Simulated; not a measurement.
A starting guess for Yb:

```xyz
1
Lattice="0.0000 2.7450 2.7450 2.7450 0.0000 2.7450 2.7450 2.7450 0.0000" Properties=species:S:1:pos:R:3 pbc="T T T"
Yb     0.0000     0.0000     0.0000
```
Starting moments (μB, in the order of the atoms Yb): 1.0.

Problem. What pressure does r²SCAN in a plane-wave PAW code find here?

Solution. -2.5 GPa.

Problem. Cell and atoms are relaxed under the start's symmetry. What changes?

Solution. The volume shrinks by 15.0 % and the energy changes by -55 meV/atom; space group Fm-3m. Structure at the end of this first relaxation, on a coarse k-mesh:
```xyz
1
Lattice="0.0000 2.5998 2.5998 2.5998 0.0000 2.5998 2.5998 2.5998 0.0000" Properties=species:S:1:pos:R:3 pbc="T T T"
Yb     0.0000     0.0000     0.0000
```

Symmetry was held in the r²SCAN relaxation. The workflow began spin-polarised and lost its moments. The 4f shell is in the valence. No Hubbard U is applied. Spin–orbit coupling is left out wherever it is not named.

Potentials: the later of the program's two PAW sets.
